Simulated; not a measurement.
YbSi2Rh2:
```
YbSi2Rh2
1.0
   -2.00650     2.00650     4.95301
    2.00650    -2.00650     4.95301
    2.00650     2.00650    -4.95301
Yb Si Rh
1 2 2
Cartesian
  0.00000   0.00000   0.00000
  0.00000   0.00000   6.17349
  0.00000   0.00000   3.73253
  2.00650   0.00000   2.47650
  0.00000   2.00650   2.47650
```

Relaxed with PBEsol.

Q: Decompose the optical modes at the zone centre into irreducible representations, and say which are infrared and Raman allowed.

A: Point group 4/mmm: Γ_opt = A1g + 2A2u + B1g + 2Eg + 2Eu. Infrared: A2u, Eu. Raman: A1g, B1g, Eg.

Q: Assign frequencies (DFPT, plane-wave PAW PBEsol).

A: Eu 108, A2u 124, B1g 169, Eg 212, A2u 334, Eu 351, Eg 363, A1g 452 cm⁻¹.

Subscripts of B labels follow the axes of the standard setting.

Space group I4/mmm. The first step of the workflow began from a Materials Project structure, measured or hypothetical; the Crystallography Open Database copy checked does not list it. Its standing as an ambient phase is unchecked. Symmetry was held in the PBEsol relaxation; of distortions, only those at the zone centre were tested. The run is not spin-polarised. The 4f shell is in the valence. No Hubbard U is applied. As this level gives no gap, phonon frequencies hold no LO–TO term and depend on the k-mesh and smearing (Fermi–Dirac, 0.1 eV here). Scalar-relativistic: spin–orbit coupling is off unless named, which matters more the heavier the elements.

Potentials: the later of the program's two PAW sets.
